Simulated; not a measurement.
Te$_{2}$Pt (R-3m), relaxed with LDA (plane waves, PAW): a = b = 3.933 Å, c = 17.146 Å, α = β = 90.00°, γ = 120.00°.

| Quantity | Result |
|---|---|
| ΔH_f (eV/atom) | -0.36 |

The same phase is relaxed and computed with PBE+D3(BJ) in the same code. What are the cell and these values now?

a = b = 3.960 Å, c = 17.171 Å, α = β = 90.00°, γ = 120.00°.

- ΔH_f (eV/atom) = -0.32

Constructed cells (a structure type filled with these elements, in neither database checked): Te2Pt, R-3m (Pt on 3a, Te on 6c). Weakly bound layers, chains or molecules computed without a dispersion correction, so cells and soft constants are ill determined: Te2Pt, R-3m (Pt on 3a, Te on 6c) with LDA. All cells were relaxed under the symmetry of their starts (and spin orders); stability against distortions was not tested throughout. Rows with no word on spin ran without spin polarisation. Spin–orbit coupling is left out wherever it is not named.

Potentials: the earlier of the program's two PAW sets. The files were generated under PBE; for other functionals the program regenerates the frozen cores, and for LDA and PBEsol the local potential too.

The program is a plane-wave DFT code.

Formation energies count from the lowest solids of the elements computed at the same level, not from gases.
